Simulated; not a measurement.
Formation energies at 0 K from plane-wave PAW r²SCAN, against the elements in the same set-up, with no fitted corrections:

```tsv
phase	ΔH_f (eV/atom)
LiPt3, Cu3Au type	-0.459
LiPt, P-6m2 (Li on 1b, Pt on 1e)	-0.644
LiPt2, cubic Laves (MgCu2 type)	-0.468
```

Question: Is Li2Pt, P6/mmm (Li on 2d, Pt on 1a) stable against these phases and the elements? Estimate its formation energy too.

Answer: Its ΔH_f is -0.554 eV/atom. The lowest competing mixture is 0.67 LiPt + 0.33 Li (fractions of atoms) at -0.429 eV/atom, so it lies 125 meV/atom below it and is stable within this set. The full set behind this holds at least three quarters of the ordered compounds of these elements in the selection from the Crystallography Open Database that was checked; others could change the result.

Standing as an ambient phase not checked: Li2Pt, P6/mmm (Li on 2d, Pt on 1a); LiPt3, Cu3Au type; LiPt, P-6m2 (Li on 1b, Pt on 1e); LiPt2, cubic Laves (MgCu2 type). All cells were relaxed under the symmetry of their starts (and spin orders); stability against distortions was not tested throughout. Rows with no word on spin ran without spin polarisation. Spin–orbit coupling is left out wherever it is not named.

Potentials: the later of the program's two PAW sets.

Formation energies count from the lowest solids of the elements computed at the same level, not from gases.
